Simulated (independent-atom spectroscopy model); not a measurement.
Angle-resolved photoemission from 3.3 nm Nb₂O₅ on InP

Calculated: angle-resolved photoelectron peak ratio of a uniform film on a substrate, with effective attenuation lengths from TPP-2M inelastic mean free paths (nominal band gaps) corrected for elastic scattering by the single-scattering albedo, Dirac-Hartree-Slater cross sections, magic-angle geometry in the dipole approximation. Angles are from the surface normal. Film Nb₂O₅ (4.09 g/cm³) on InP (4.81 g/cm³), photon energy 9251.7 eV, peaks Nb 2p3/2 (film) and In 2p3/2 (substrate).

Attenuation lengths: 9.56 nm for the film peak in the film, 7.88 nm for the substrate peak in the film and 8.48 nm in the substrate.

The ratio is R = R∞·[1 − exp(−d/(L_f cos θ))]/exp(−d/(L_s cos θ)), with L_f and L_s the first two lengths and R∞ = 0.4686 the ratio of the bulk signals, which holds the third.

```
emission angle (°)  film/substrate ratio
                 0                 0.208
                10                 0.212
                20                 0.225
                30                 0.250
                40                 0.294
                45                 0.327
                50                 0.374
                55                 0.440
```
